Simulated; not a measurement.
# PaAs₃ (AuCu3-type structure)

Computed with an electronic-structure code (plane waves, PAW, 420 eV cutoff): PBE+U (U_eff = 3 eV on Pa 5f), scalar-relativistic, collinear spin, Γ-centred 4×4×4 mesh, 0.05 eV Gaussian smearing. The datasets are the program's generated set soft_2.

```xyz
4
Lattice="4.3903 0.0000 0.0000 0.0000 4.3903 0.0000 0.0000 0.0000 4.3903" Properties=species:S:1:pos:R:3 pbc="T T T"
Pa    0.0000    0.0000    0.0000
As    0.0000    2.1952    2.1952
As    2.1952    2.1952    0.0000
As    2.1952    0.0000    2.1952
```

The structure was built from a prototype; whether the compound forms in it isn't claimed.

Starting moments: Pa 1.0 μB on each such atom, all parallel.

The open shells were started in several ways at this geometry.

(1) Which starts reach the lowest state found, and how high do the others end?
- carried from the relaxation
- from atoms, symmetry kept, no search for lower states
- from atoms, default search
- from atoms, wider search

Answer:

(1) 
| start | above the lowest (meV/atom) | gap on the mesh (eV) | P (GPa) | largest spin moment (μB) | natural occupations | electrons by representation |
| --- | --- | --- | --- | --- | --- | --- |
| carried from the relaxation | 0.0 | metal | 0.2 | 0.98 | Pa1 up: 0.04 0.04 0.04 0.13 0.13 0.13 0.94; Pa1 down: 0.03 0.03 0.03 0.04 0.09 0.09 0.09 | 0.9 in A2u, 0.4 in T2u |
| from atoms, symmetry kept, no search for lower states | 34.6 | metal | -2.9 | 0.21 | Pa1 up: 0.04 0.04 0.04 0.06 0.26 0.26 0.26; Pa1 down: 0.05 0.05 0.05 0.06 0.18 0.18 0.18 | 0.8 in T2u |
| from atoms, default search | 0.0 | metal | 0.2 | 0.98 | Pa1 up: 0.04 0.04 0.04 0.13 0.13 0.13 0.94; Pa1 down: 0.03 0.03 0.03 0.04 0.09 0.09 0.09 | 0.9 in A2u, 0.4 in T2u |
| from atoms, wider search | 0.0 | metal | 0.2 | 0.98 | Pa1 up: 0.04 0.04 0.04 0.13 0.13 0.13 0.94; Pa1 down: 0.03 0.03 0.03 0.04 0.09 0.09 0.09 | 0.9 in A2u, 0.4 in T2u |

3 of 4 starts end within 2 meV/atom of the lowest state.

Representations are the program's labels for the first open shell's part-filled spin channel, by the site's point group or the nearest higher one; shares under 0.25 are left out.

Of the lowest state: Open d and f shells can converge to several self-consistent states; each row is the one that its run reached. For elements this heavy, spin–orbit coupling would shift levels and gaps; it isn't included here. Site moments are of spin, integrated over atomic spheres. A U this large suits insulating oxides and halides; in metallic or weakly ionic compounds it tends to overlocalise the f shell and to swell the cell, often by several per cent. Moments, order and f weight that it makes in a metal aren't predictions. The k-mesh is coarse, so small energy differences aren't converged.

Time and hardware: 5 of the runs behind this (inputs of 4 atoms) took 3.6 to 82 s of wall time each (median 25 s), on 2 threads of Arm Neoverse V1. Launch command: `dft run input.yaml --threads 2 --pin off --max-ram 3072MiB --backend cpu --events-out ev --progress --plain --runs-dir out`. The hosts were shared, so the times are rough. The program was a development build.
